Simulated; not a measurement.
# Structure map: energy, volume and gap of polymorphs

A comparison from first-principles data. Relaxing one composition in several structure types shows which are competitive, which pressure would favour, and how volume and gap change with structure.

The yardstick is SnTe, rock salt. The reference is the lowest phase computed, which need not be the stable form in nature.

**Data**

Computed with a plane-wave PAW program. energy: PBE, total energy at 0 K with the change to a 700 eV cutoff added (comparable within one formula alone); volume per atom: PBE, relaxed cell; gap: PBE; bulk modulus: PBE, equation-of-state fit.

Working rules: ΔE = E − E_ref; ΔV = V − V_ref; temperature scale ΔE/k_B = 11.605 K/meV × ΔE.

| crystal | E (eV/atom) | V (Å³/atom) | gap (eV) | B₀ (GPa) | ΔE (meV/atom) | ΔV (Å³/atom) | ΔE/k_B (K) |
|---|---|---|---|---|---|---|---|
| SnTe, PtS type, P4₂/mmc | −6502.019 | 38.35 | 0.00 | 19.7 | 354.0 | 5.44 | 4100 |
| SnTe, wurtzite type, P6₃mc | −6502.257 | 41.77 | 0.66 | 23.9 | 116.0 | 8.86 | 1300 |
| SnTe, rock salt, reference | −6502.373 | 32.91 | 0.05 | 40.2 | 0.0 | 0.00 | 0 |
| SnTe, WC type, P-6m2 | −6502.245 | 32.89 | 0.00 | 32.3 | 128.0 | −0.02 | 1500 |

Started from generated or typed cells, with no claim that the phase is known: SnTe, PtS type, P4₂/mmc; SnTe, wurtzite type, P6₃mc; SnTe, WC type, P-6m2. Dynamically unstable, with imaginary phonons beyond 50i cm⁻¹ at the level named: SnTe, rock salt (r²SCAN). No gap (0.00) means none at this level, which can close a small real gap. Spin–orbit coupling is left out unless named; it moves the gap of SnTe, rock salt by under 0.05 eV; no shift is given for SnTe, wurtzite type, P6₃mc.

**Worked example**

The steps for SnTe, WC type, P-6m2:

1. ΔE = 1000 × (−6502.245 − (−6502.373)) = 128.0 meV/atom
2. ΔV = 32.89 − 32.91 = −0.02 Å³/atom
3. ΔE/k_B: 11.605 × 128.0 = 1500 K

**Result**

By ΔE (lowest first): SnTe, rock salt (0.0 ± 5.0), SnTe, wurtzite type, P6₃mc (116.0 ± 5.0), SnTe, WC type, P-6m2 (128.0 ± 5.0), SnTe, PtS type, P4₂/mmc (354.0 ± 5.0). The ± follows from allowances picked for this note (energy 0.004 eV/atom, 3 meV/atom on the figure itself), carried to first order and added in quadrature, each row's own inputs moving alone; ≈ joins neighbours closer than their two ± added in quadrature.

No row is clearly denser than the reference at zero pressure, so slight pressure clearly favours none of them. The WC type starts at nearly the same volume as rock salt but has a lower bulk modulus, so it shrinks faster and should gain on rock salt as pressure rises.

**Caveats**

Vibrational free energy is left out, and phases that were not computed could lie lower. Rows are a sample of the computed phases of this formula. Limits of the draw: a spread of over 30 meV/atom, none over 0.9 eV/atom above the reference, within 8 meV/atom of the lowest or within 3 meV/atom of a neighbour. As a rule kept out of such tables: 4f compounds, open-shell compounds run without a Hubbard term, cells close to a higher symmetry, and runs set to a pressure or over 12 % in volume from the crystal's fullest run.
